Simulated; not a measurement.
Zn3N2:
```
CELL_PARAMETERS angstrom
     -4.78788     4.78788     4.78788
      4.78788    -4.78788     4.78788
      4.78788     4.78788    -4.78788
ATOMIC_POSITIONS crystal
  Zn 0.27724 0.02624 0.04844
  Zn 0.72276 0.97376 0.95156
  Zn 0.47779 0.22880 0.45156
  Zn 0.52221 0.77120 0.54844
  Zn 0.22276 0.27120 0.74899
  Zn 0.77724 0.72880 0.25101
  Zn 0.02221 0.47376 0.75101
  Zn 0.97779 0.52624 0.24899
  Zn 0.04844 0.27724 0.02624
  Zn 0.95156 0.72276 0.97376
  Zn 0.45156 0.47779 0.22880
  Zn 0.54844 0.52221 0.77120
  Zn 0.74899 0.22276 0.27120
  Zn 0.25101 0.77724 0.72880
  Zn 0.75101 0.02221 0.47376
  Zn 0.24899 0.97779 0.52624
  Zn 0.02624 0.04844 0.27724
  Zn 0.97376 0.95156 0.72276
  Zn 0.22880 0.45156 0.47779
  Zn 0.77120 0.54844 0.52221
  Zn 0.27120 0.74899 0.22276
  Zn 0.72880 0.25101 0.77724
  Zn 0.47376 0.75101 0.02221
  Zn 0.52624 0.24899 0.97779
  N  0.73044 0.48044 0.25000
  N  0.26956 0.51956 0.75000
  N  0.76956 0.01956 0.75000
  N  0.23044 0.98044 0.25000
  N  0.25000 0.73044 0.48044
  N  0.75000 0.26956 0.51956
  N  0.75000 0.76956 0.01956
  N  0.25000 0.23044 0.98044
  N  0.48044 0.25000 0.73044
  N  0.51956 0.75000 0.26956
  N  0.01956 0.75000 0.76956
  N  0.98044 0.25000 0.23044
  N  0.50000 0.00000 0.00000
  N  0.50000 0.50000 0.50000
  N  0.00000 0.00000 0.50000
  N  0.00000 0.50000 0.00000
```

Relaxed with LDA. Special points in fractions of this cell's reciprocal vectors: Γ (0.000, 0.000, 0.000); H (0.500, -0.500, 0.500); N (0.000, 0.000, 0.500); P (0.250, 0.250, 0.250).

**Question.** List the band energies nearest the Fermi level at these points for the unnamed program at the LDA level (PAW).

**Answer.** In eV from the Fermi level; about four levels below and three above (degenerate sets whole), none deeper than 8.9 eV; points with the same levels are listed once.

```csv
k,below,above
Γ,-0.04 -0.04 -0.04 -0.02,2.10 2.10 2.72
H,-0.81 -0.81 -0.81 -0.70 -0.70,2.60 2.60 2.60
N,-0.83 -0.83 -0.24 -0.24,2.14 2.14 3.22 3.22
P,-0.45 -0.45 -0.45 -0.45,2.28 2.28 2.28 2.28
```

Space group Ia-3 (anti-bixbyite). The LDA relaxation kept the symmetry of its start. Zn3N2 is really a semiconductor, but LDA all but closes its gap: at Γ the single level at -0.02 eV is the bottom of the conduction band, just above the valence levels at -0.04 eV, and smearing sets the Fermi level above both. So the step from -0.02 to 2.10 eV at Γ isn't its band gap. The Fermi level is unsure by some 0.05 eV on such meshes.

Potentials: the later of the program's two PAW sets.
